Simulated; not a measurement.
Q: Monolayer Ti$_{2}$CClF (Janus MXene-type, P3m1 in the vacuum cell, 5 atoms) is relaxed with the unnamed program at the PBE level (PAW). What in-plane lattice and thickness result?

A: a = 3.147 Å; 5.15 Å between the outermost nuclei.

Electronic character: metallic. Work function: 4.48 eV on the Cl side, 4.82 eV on the F side. Step of the vacuum level across the layer: 0.35 eV. Highest zone-centre frequency: 633 cm⁻¹. Dynamical stability at Γ: no clearly imaginary mode.

The layer was typed in or built on a layer type; whether it exists free-standing was not checked. The PBE relaxation kept the symmetry of its start. No spin polarisation was allowed. Without spin polarisation and U, an open-shell compound can come out a false metal. As this level gives no gap, phonon frequencies hold no LO–TO term and depend on the k-mesh and smearing (Fermi–Dirac, 0.1 eV here).

Potentials: the later of the program's two PAW sets.
